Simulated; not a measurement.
Here is the system:

TeW:
```xyz
2
Lattice="3.3390 0.0000 0.0000 0.0000 3.3390 0.0000 0.0000 0.0000 3.3390" Properties=species:S:1:pos:R:3 pbc="T T T"
W      0.0000     0.0000     0.0000
Te     1.6695     1.6695     1.6695
```

This is the PBE-relaxed structure.

Q: All from plane-wave PAW PBE, unless another level is named. Estimate the formation energy from the elements (no fitted shifts).

A: 0.79 eV/atom.

Q: What about the density of states at the Fermi level?

A: 0.73 states/eV per atom (mean over ±0.08 eV).

Q: And the gap with spin–orbit coupling?

A: none (metallic).

Space group Pm-3m (CsCl type). The cell is a constructed one: a structure type filled with these elements; neither database checked (COD, Materials Project) lists it. Whether it is the stable phase at ambient conditions was not checked. The PBE relaxation kept the symmetry of its start; whether a distortion lowers the energy is not shown. No spin polarisation was allowed. The references are the lowest solids computed at this level, not always the standard phases. Spin–orbit coupling is left out wherever it is not named.

Potentials: the earlier of the program's two PAW sets.
